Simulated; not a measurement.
BiCS: reading a single point

```
Bi C S
1.0
     7.09042    0.00000    0.00000
     0.00000    9.08862    0.00000
     0.00000    0.00000    3.68333
Bi C S
4 4 4
Direct
  0.14000 0.13800 0.25000
  0.86000 0.86200 0.75000
  0.64000 0.36200 0.25000
  0.36000 0.63800 0.75000
  0.50000 0.79000 0.25000
  0.50000 0.21000 0.75000
  0.00000 0.71000 0.25000
  0.00000 0.29000 0.75000
  0.77000 0.04000 0.25000
  0.23000 0.96000 0.75000
  0.27000 0.46000 0.25000
  0.73000 0.54000 0.75000
```

Method: r2SCAN, no spin polarisation; PAW, plane waves to 500 eV, 5×4×9 Γ-centred mesh, fermi-dirac occupations (width 0.1 eV), atoms fixed.

**Contacts.** Bi–C at 2.51 Å: least valence density 0.42 e/Å³ and ELF 0.45 there. Bi–S at 2.53 Å: least valence density 0.52 e/Å³ and ELF 0.44 there. S–C at 2.97 Å: least valence density 0.14 e/Å³ and ELF 0.13 there. These are pseudo-fields; inside the PAW spheres they differ from the all-electron ones.
**Stress.** The pressure is 5.5 GPa (compression positive), so with the atoms held at these fractions the cell would first expand; the forces are large, so a full relaxation may end otherwise. The principal stresses -4.1, 5.6, 15.1 GPa differ, so its shape would change too.
**Electronic structure.** It is a metal, with about 9.9 states/eV a cell as the mean within 0.25 eV of the Fermi level, mostly C p (63 %) and S p (22 %).
**Formation energy.** 2.00 eV an atom against the elements' usual phases (free molecules for gases, crystals otherwise, with no correction for O₂ or N₂), so at this geometry it isn't bound against them. Relaxing would lower it.
**Forces.** The largest is on Bi1 (and as large on other atoms): 3.64 eV/Å, components (-0.53, 3.60, 0.00). It makes 53° with the line to a nearest neighbour, C8 at 2.51 Å.

Origin: a known structure type with other elements, at an estimated volume, so it need not be a known compound. Caveats: many states at the Fermi level without spin polarisation, so a magnetic state may lie lower; atoms or cell far from equilibrium.

Time and hardware: the run behind this (12 atoms in its input) needed 3.9 min on one thread (processor not recorded). The program was a development build.
